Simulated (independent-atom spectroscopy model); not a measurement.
## X-ray reflectivity of InP / MgO

Model calculation of the specular X-ray reflectivity by Parratt recursion with Névot-Croce roughness and Henke factors; no beam divergence or background; θ is the grazing angle of incidence, not 2θ. Photon energy 8047.8 eV; layers from the top.

```
layer  density (g/cm³)  thickness (nm)  roughness of its top (nm)
  InP             4.13             7.2                       0.95
  MgO             3.58       substrate                       0.96
```

(θ (°), log₁₀ R): (0.100, -0.03), (0.150, -0.04), (0.200, -0.07), (0.250, -0.12), (0.300, -0.88), (0.350, -1.35), (0.400, -1.66), (0.450, -1.92), (0.500, -2.17), (0.550, -2.41), (0.600, -2.66), (0.650, -2.90), (0.700, -3.13), (0.750, -3.35), (0.800, -3.53), (0.850, -3.69), (0.900, -3.84), (0.950, -3.97), (1.000, -4.11), (1.050, -4.27), (1.100, -4.44), (1.150, -4.62), (1.200, -4.81), (1.250, -5.02), (1.300, -5.22), (1.350, -5.41), (1.400, -5.59), (1.450, -5.75), (1.500, -5.89), (1.550, -6.04), (1.600, -6.19), (1.650, -6.36), (1.700, -6.54), (1.750, -6.75), (1.800, -6.96), (1.850, -7.19), (1.900, -7.41), (1.950, -7.63), (2.000, -7.83), (2.050, -8.02), (2.100, -8.20), (2.150, -8.38), (2.200, -8.57), (2.250, -8.77), (2.300, -8.98)

The reflectivity stays below one half from 0.3° on. Away from its ends the grid shows no minima deeper than 0.02 in log₁₀ R, and log₁₀ R is -9.0 at 2.3°.
